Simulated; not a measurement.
Simulated powder pattern, Cu Kα, λ = 1.54184 Å (kinematic, ideal powder, no thermal factors, no anomalous dispersion; the 30 strongest lines at most, above 1 %, up to 2θ = 90°):

```tsv
2θ (°)	d (Å)	I/Imax (%)
28.65	3.116	13
40.96	2.203	100
50.75	1.799	4.1
59.31	1.558	15
67.18	1.394	4.9
74.60	1.272	29
88.82	1.102	9.4
```

The pattern belongs to a structure relaxed with PBEsol (plane waves, PAW).

Which of these materials gives this?
(A) CuCl, CsCl type
(B) CsHgCl3, cubic perovskite
(C) MgTl, CsCl type
(D) ZnCu, CsCl type

A, CuCl, CsCl type

Give the lattice parameters.

a = 3.116 Å.

Space group Pm-3m (CsCl type). The start of the workflow was typed in or built on a structure type; neither database checked (COD, Materials Project) lists it. It is not the phase usual at ambient conditions (space group No. 216). Symmetry was held in the PBEsol relaxation. At this level the phase is dynamically unstable (imaginary phonons). The workflow began spin-polarised and lost its moments.

Potentials: the later of the program's two PAW sets.
